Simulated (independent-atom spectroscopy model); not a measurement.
Ion backscattering of LaYMn₄Si₄

Material: LaYMn₄Si₄, density 5.592 g/cm³ (from a DFT-relaxed cell). Calculated for a thin film: kinematic factor at the mean atomic weight, Rutherford cross section in the laboratory frame with L'Ecuyer screening, area = atoms × cross section. Energy loss, isotope splitting and nuclear resonances are left out, resolution is ideal, and atoms about as light as the ion give no peak.

Input settings:

```yaml
task: "rbs"
elements: ["La", "Y", "Mn", "Si"]
counts: [1, 1, 4, 4]
density: 5.592   # g/cm^3
ion: "He"
ion_energy: 2.0   # MeV
scattering_angle: 170   # deg
```

Conditions: 2 MeV ⁴He ions, scattering angle 170°.

```csv
energy (keV),assignment,relative intensity,kinematic factor,cross section (b/sr)
1131,Si,23.4,0.5657,0.247
1497,Mn,76.8,0.7485,0.811
1672,Y,46.9,0.8362,1.98
1784,La,100.0,0.8919,4.22
```
